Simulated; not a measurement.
**Is this Ba2H3 stable against decomposition?**

The calculation used DFT PBE, scalar-relativistic, plane waves, PAW. Settings: cutoff 420 eV, Γ-centred meshes spaced at most about 0.3 Å⁻¹, and about 0.25 Å⁻¹ or finer for metals (2π included), Gaussian smearing. No spin polarisation.

The zero of energy is the elements' standard structures at the same level (H₂ as a molecule); no fitted shifts are applied.

All energies are static (0 K, no zero-point motion). With hydrogen, zero-point motion can shift formation energies by some tens of meV/atom.

The competitors are the elements and 1 reference phase of this chemical system (from databases or known types: BaH2), relaxed at the same level; other known phases may be missing.

The candidate was reached from: random cell.

```
Ba H
1.0
     7.17024    0.00000    0.00000
    -3.58512    6.20961    0.00000
     0.00000    0.00000    4.77457
Ba H
2 3
Direct
  0.33333 0.66667 0.50000
  0.66667 0.33333 0.50000
  0.33333 0.66667 0.00000
  0.66667 0.33333 0.00000
  0.00000 0.00000 0.00000
```

**Question.** Where does it stand against these competitors?

**Answer.** Not stable. Its formation energy is 0.520 eV/atom. The lowest competing mixture at this composition is this:

```json
{"phase": "Ba", "space group": "-", "source": "element", "share of atoms": "0.1000", "ΔE_f (eV/atom)": "-0.0014"}
{"phase": "BaH2", "space group": "Pnma (No. 62)", "source": "Materials Project", "share of atoms": "0.9000", "ΔE_f (eV/atom)": "-0.511"}
```

The lowest database cell of Ba (-0.0014) lies slightly below the reference, hence the non-zero entry.

The mixture lies at -0.460 eV/atom, and the candidate lies 0.98 eV/atom above it. The candidate matches no cell in the subsets of the Crystallography Open Database and the Materials Project at hand. A phase this far over the hull is unlikely to be made.
